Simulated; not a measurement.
AlCo2W2C, settings compared

The command:

```bash
dft run input.yaml --threads 1 --pin off --max-ram 2560MiB --backend cpu --events-out ev --progress --plain --runs-dir out
```

Input:

```yaml
crystal:
  lattice:
    - [-1.868306, 2.767029, 4.001767]
    - [3.736612, 0.0, 0.0]
    - [1.868306, 2.767029, -4.001767]
  atoms:
    - { symbol: W, position: [0.19019, 0.69019, 0.80981] }
    - { symbol: W, position: [0.80981, 0.30981, 0.19019] }
    - { symbol: Co, position: [0.29263, 0.0, 0.29263] }
    - { symbol: Co, position: [0.70737, 0.0, 0.70737] }
    - { symbol: Al, position: [0.5, 0.5, 0.5] }
    - { symbol: C, position: [0.0, 0.0, 0.0] }
  symmetry: { tolerance: 0.0003 }
kpoints:
  mp_grid: { grid: [5, 5, 5], shift: [0, 0, 0] }
magnetization:
  spin_polarized: false
scf:
  occupations: { method: methfessel_paxton, width: 0.036 }
hamiltonian:
  pseudopotentials: { kind: paw }
  xc: pbe
basis:
  ecutwfc: 420
output:
  forces: true
  stress: true
  eigenvalues: true
```

Origin of the cell: a known structure type with other elements, at an estimated volume, so it need not be a known compound.

Output of this run (shortened):

```
SCF iter   1: F=—  HF=-31806.355756 eV  Δρ=8.49e-3  dr2=5.09e-2  defer=3
SCF iter   2: F=—  HF=-31806.346903 eV  S|Δr|=    0.00e0  Δρ=4.82e-3  dr2=1.91e-2  defer=49
SCF iter   3: F=—  HF=-31806.343640 eV  S|Δr|=    0.00e0  Δρ=8.54e-4  dr2=4.27e-4  defer=49
SCF iter   4: F=—  HF=-31806.343625 eV  S|Δr|=    0.00e0  Δρ=3.79e-4  dr2=8.92e-5  defer=49
SCF iter   5: F=—  HF=-31806.343565 eV  S|Δr|=    0.00e0  Δρ=1.24e-4  dr2=9.83e-6  defer=49
SCF iter   6: F=—  HF=-31806.343564 eV  S|Δr|=    0.00e0  Δρ=3.22e-5  dr2=8.96e-7  defer=49
SCF iter   7: F=—  HF=-31806.343564 eV  S|Δr|=    0.00e0  Δρ=1.08e-5  dr2=1.09e-7  defer=49
SCF iter   8: F=-31806.343564 eV  HF=-31806.343564 eV  S|Δr|=    0.00e0  Δρ=5.21e-6  dr2=1.62e-8
SCF 1 converged in 8 iterations: F = -31806.343564 eV  dr2 = 1.62e-8
SCF converged after 8 iterations
Stability not checked: this state was not tested for a lower state beside it, because cold or Methfessel-Paxton smearing, or corrected tetrahedra, fill the levels in a way that the test cannot read (fill_not_monotonic; […]
Free energy (F): -31806.343564 eV
Harris-Foulkes:  -31806.343564 eV  (|F-HF|=8.86e-9)
Internal energy: -31806.344507 eV  (E = F + TS)
E sigma→0 (E₀):  -31806.343800 eV
Entropy (-TS):   0.000944 eV (0.157 meV/atom)
Fermi energy:    15.412417 eV
--- Per-component energies (eV) ---
  E_band       = -901.853467
  E_kinetic    = 1919.784562
  E_local      = -9432.241208  (includes V_loc(G=0)·N_el)
  E_nonlocal   = 948.869811
  E_hartree    = 3940.904531
  E_xc         = -937.442295
  E_vxc        = -973.588930  (∫ρ·V_xc dr)
  E_paw        = -20725.531283  (= ΣΔE_a)
  E_vpaw       = -1246.474983  (= ΣTr[D̂ρ^β])
  E_aug_tail   = 0.000047  (compensation charges beyond the density's cutoff)
  E_ewald      = -7520.688673
  E_smearing   = 0.000944  (= −TS)
  Σ components = -31806.343564   (vs F -31806.343564, Δ=0.00e0)
--- Forces (eV/Å), atoms counted from 1 ---
  atom   1  W      0.000000     0.000000     0.183107
  atom   2  W     -0.000000     0.000000    -0.183107
  atom   3  Co    -0.000000     0.508771    -0.000000
  atom   4  Co     0.000000    -0.508771     0.000000
  atom   5  Al     0.000000     0.000000    -0.000000
  atom   6  C     -0.000000     0.000000     0.000000
  max |Σ_I F_I| component: 0.0 eV/Å
--- Stress (GPa, compression-positive) ---
       -7.887630       0.000000      -0.000000
        0.000000      21.915907      -0.000000
       -0.000000      -0.000000     -31.390571
  P = ⅓ Tr σ = -5.7874 GPa (-57.874 kbar)
```

The same input was run again with these changes:

1. `magnetization` { spin_polarized: false } → { spin_polarized: true } (starts: small); typed moments: W1 0.2, W2 0.2, Co3 0.2, Co4 0.2, Al5 0.2, C6 0.2
2. `scf.occupations.method` methfessel_paxton → cold; `scf.occupations.width` 0.036 → 0.025; `basis.ecutwfc` 420 → "800 eV"
3. `hamiltonian.xc` pbe → rpbe; `scf.occupations.width` 0.036 → 0.025
4. `basis.ecutwfc` 420 → "30 meV"; `scf.max_iter` default → 100

```tsv
run	end	SCF iterations	P (GPa)	max force component (eV/Å)	moment (μB)	ΔE(σ→0) (meV/atom)
base	converged	8	-5.79	0.509	–	0
1	converged	17	-5.71	0.545	0.67	-0.86
2	converged	8	-5.81	0.521	–	-2.38
3	converged	7	-2.30	0.530	–	–
4	input refused	0	–	–	–	–
```

Energies are compared only where functional, datasets, charge and starting cell are the same.

Caveats of the base run: no spin polarisation, so a magnetic state may lie lower; no spin-orbit coupling, though heavy elements are present; the k mesh is coarse if the cell is a metal.

Run 1: one start, so the magnetic state may not be the lowest.
Run 3: forces of this functional can be a tenth off on datasets made under PBE.

The base run took 9.4 s on 1 thread of Arm Neoverse N1, on a shared host, peak memory 0.39 GiB, from the program's own first density.
